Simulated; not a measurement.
The relaxed structure here is a generated cell of Cu2Te: the first start was made by placing the elements on the sites of a structure type, and the end was not matched to a known phase here, so it may be hypothetical.

A relaxed structure of Cu₂Te. Space group I4/mcm (No. 140). Calculation: r2SCAN (plane waves to 500 eV, PAW, scalar-relativistic).

```xyz
6
Lattice="-2.6169 2.6169 3.8809 2.6169 -2.6169 3.8809 2.6169 2.6169 -3.8809" Properties=species:S:1:pos:R:3 pbc="T T T"
Cu     1.6091    -1.0078     3.8809
Cu     1.6091     1.0078     0.0000
Cu     1.0078     1.6091     3.8809
Cu     1.0078     3.6247     0.0000
Te     0.0000     0.0000     5.8214
Te     0.0000     0.0000     1.9405
```

```json
{
 "volume_per_atom": "17.72 Å³",
 "band_gap": "zero (metallic)",
 "Density of states at the Fermi level": "about 0.35 states/eV/atom (0.05 eV Fermi–Dirac broadening, 13×13×13 k-mesh)",
 "shortest_distances": "Cu–Cu 2.69 Å; Cu–Te 2.71 Å",
 "k-mesh": "13×13×13"
}
```

Band energies at high-symmetry points (eV from the Fermi level; labels of this space group; no spin-orbit coupling), from −5 eV up to 4.8 eV:

```tsv
point	energies
Γ	-4.79 -4.79 -4.27 -3.90 -3.90 -3.89 -3.66 -3.43 -3.39 -3.22 -3.22 -2.91 -2.81 -2.81 -2.71 -2.71 -2.71 -2.62 -2.41 -2.41 -2.25 -2.22 -1.74 -1.27 -1.27 0.12 0.13 0.80 0.80 3.51 3.73
X	-4.55 -3.89 -3.84 -3.74 -3.52 -3.48 -3.28 -3.12 -3.09 -3.04 -2.93 -2.84 -2.80 -2.71 -2.68 -2.66 -2.52 -2.42 -2.39 -2.13 -2.02 -0.39 -0.08 1.42 1.87 3.63 4.62
P	-3.62 -3.62 -3.58 -3.58 -3.57 -3.57 -3.03 -3.03 -2.99 -2.99 -2.95 -2.95 -2.73 -2.73 -2.67 -2.67 -2.20 -2.20 -1.76 -1.76 0.01 0.01 0.42 0.42 4.77 4.77
N	-4.93 -4.93 -4.49 -4.49 -3.76 -3.76 -3.32 -3.32 -3.11 -3.11 -2.98 -2.98 -2.80 -2.80 -2.68 -2.68 -2.56 -2.56 -2.20 -2.20 -2.07 -2.07 -1.36 -1.36 2.03 2.03 3.59 3.59
M	-4.91 -4.17 -4.17 -3.91 -3.48 -3.48 -3.41 -3.38 -3.08 -2.80 -2.80 -2.80 -2.66 -2.62 -2.57 -2.54 -2.54 -2.09 -1.62 -1.62 -1.35 0.80 0.80 1.66 3.94 4.32 4.32 4.63 4.71
S	-4.84 -4.33 -4.18 -3.89 -3.57 -3.43 -3.26 -3.21 -3.14 -3.01 -2.91 -2.85 -2.70 -2.68 -2.62 -2.54 -2.49 -2.29 -2.14 -1.66 -0.38 -0.12 0.52 0.90 1.98 2.62 3.49
S0	-4.84 -4.33 -4.18 -3.89 -3.57 -3.43 -3.26 -3.21 -3.14 -3.01 -2.91 -2.85 -2.70 -2.68 -2.62 -2.54 -2.49 -2.29 -2.14 -1.66 -0.38 -0.12 0.52 0.90 1.98 2.62 3.49
R	-4.85 -4.76 -4.52 -3.95 -3.93 -3.50 -3.37 -3.36 -3.20 -3.17 -2.98 -2.90 -2.89 -2.78 -2.71 -2.71 -2.57 -2.50 -2.23 -2.19 -1.62 -1.41 -0.40 0.35 1.32 1.76 2.88
```

No spin polarisation in the result.

The run could not lose the symmetry of its start, so the end can be a saddle point.
